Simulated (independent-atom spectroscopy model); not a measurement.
Line intensities are computed for a thin foil, without absorption or detector efficiency. Only a fixed set of main lines is modelled (Kα, Kβ; from Sc Lℓ, Lη, Lα, Lβ1-4,6,15, Lγ1-3; from Gd Mα and Mβ, which are rough), and Siegbahn partners within 80 eV are merged at their weighted mean. Lines under 0.5 % are left out. Conditions: 300 keV beam, spectrum up to 40 keV.

Q: Which composition gives this spectrum?

```tsv
energy (keV)	relative intensity
0.395	6.1
0.401	2.2
0.452	14.8
0.458	5.5
0.525	100.0
0.529	2.0
3.954	2.4
4.331	0.78
4.465	62.7
4.509	69.8
4.827	28.0
4.897	11.1
4.932	9.1
4.994	0.54
5.157	9.9
5.531	4.5
5.804	2.5
31.817	5.3
32.194	9.8
36.353	2.9
37.257	0.62
```

In this model the signal per atom, relative to the largest, is 1.00 for the peak at 4.509, 0.477 for the peak at 0.525, 0.897 for the peak at 4.465.

A. BaTi₂O₅
B. Ba₂TiO₄
C. Ba₃Ti₂O₇
D. BaTiO₃

A: D. Assignments: 0.395 Ti Lℓ, 0.401 Ti Lη, 0.452 Ti Lα1,2, 0.458 Ti Lβ1, 0.525 O Kα1,2, 0.529 Ti Lβ3,4, 3.954 Ba Lℓ, 4.331 Ba Lη, 4.465 Ba Lα1,2, 4.509 Ti Kα1,2, 4.827 Ba Lβ1, 4.897 Ba Lβ3,4, 4.932 Ti Kβ1,3, 4.994 Ba Lβ6, 5.157 Ba Lβ2,15, 5.531 Ba Lγ1, 5.804 Ba Lγ2,3, 31.817 Ba Kα2, 32.194 Ba Kα1, 36.353 Ba Kβ1,3, 37.257 Ba Kβ2. Intensity over signal per atom gives Ti 69.8/1.00 ≈ 70, O 100.0/0.477 ≈ 210, Ba 62.7/0.897 ≈ 70, in the ratio 1 : 3 : 1.
